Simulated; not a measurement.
ZrAl$_{3}$:
```yaml
crystal:
  lattice:
    - [4.10420, 0.00000, 0.00000]
    - [0.00000, 4.10420, 0.00000]
    - [0.00000, 0.00000, 4.10420]
  atoms:
    - { symbol: Zr, position: [0.00000, 0.00000, 0.00000] }
    - { symbol: Al, position: [0.00000, 0.50000, 0.50000] }
    - { symbol: Al, position: [0.50000, 0.00000, 0.50000] }
    - { symbol: Al, position: [0.50000, 0.50000, 0.00000] }
```

Relaxed with PBE. Special points in fractions of this cell's reciprocal vectors: Γ (0.000, 0.000, 0.000); X (0.000, 0.500, 0.000); M (0.500, 0.500, 0.000); R (0.500, 0.500, 0.500).

Problem. List the band energies nearest the Fermi level at these points for DFT-PBE with spin–orbit coupling with PAW potentials.

Solution. In eV from the Fermi level; about four levels below and three above (degenerate sets whole), none deeper than 8.9 eV; points with the same levels are listed once.

| k | below | above |
|---|---|---|
| Γ | -2.02 -2.02 -2.02 -2.02 | 0.20 0.20 0.20 0.20 |
| X | -2.67 -2.67 -2.66 -2.66 | 0.24 0.24 0.60 0.60 |
| M | -1.69 -1.69 -1.66 -1.66 | 0.68 0.68 0.76 0.76 |
| R | -2.99 -2.99 -2.99 -2.99 | 0.70 0.70 1.93 1.93 1.93 1.93 |

Space group Pm-3m (Cu3Au type). The workflow started from a Materials Project entry (that database holds measured and hypothetical structures alike); the Crystallography Open Database copy checked does not list it. COD files the formula under space group No. 139, so this cell is another polymorph or a model. With Zr and Al taken as one species the cell has the higher symmetry Fm-3m, so it may be an ordered model of a mixed-site phase. Its standing as an ambient phase is unchecked. Symmetry was held in the PBE relaxation; phonons on a q-mesh show no instability. No spin polarisation was allowed.

Potentials: the later of the program's two PAW sets.
